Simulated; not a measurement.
Input:

EuSnSe₂:
```xyz
4
Lattice="4.2381 0.0000 0.0000 -2.1190 3.6703 0.0000 0.0000 0.0000 7.1850" Properties=species:S:1:pos:R:3 pbc="T T T"
Se     2.1190     1.2234     5.3690
Sn     0.0000     0.0000     0.0000
Se     0.0000     2.4469     1.8160
Eu     0.0000     0.0000     3.5925
```
The run is spin-polarised.

This is the PBE+D3(BJ)-relaxed structure.

All from the unnamed program at the PBE+D3(BJ) level (PAW), unless another level is named. Estimate the Bader charges.

Se -1.11, Sn +0.84, Eu +1.38 e.

Space group P-3m1. The cell is a constructed one: a structure type filled with these elements; neither database checked (COD, Materials Project) lists it. Its standing as an ambient phase is unchecked. The cell was relaxed with PBE+D3(BJ) under the symmetry of its start; whether a distortion lowers the energy is not shown. The final state is ferromagnetic, chosen from 4 collinear starts compared on coarse meshes (ties went to the first, and starts can fall back to one state), not a proven ground state. The 4f shell is in the valence, and the state reached may lie above the lowest one. No Hubbard U is applied. Spin–orbit coupling is left out wherever it is not named.

Potentials: the later of the program's two PAW sets.
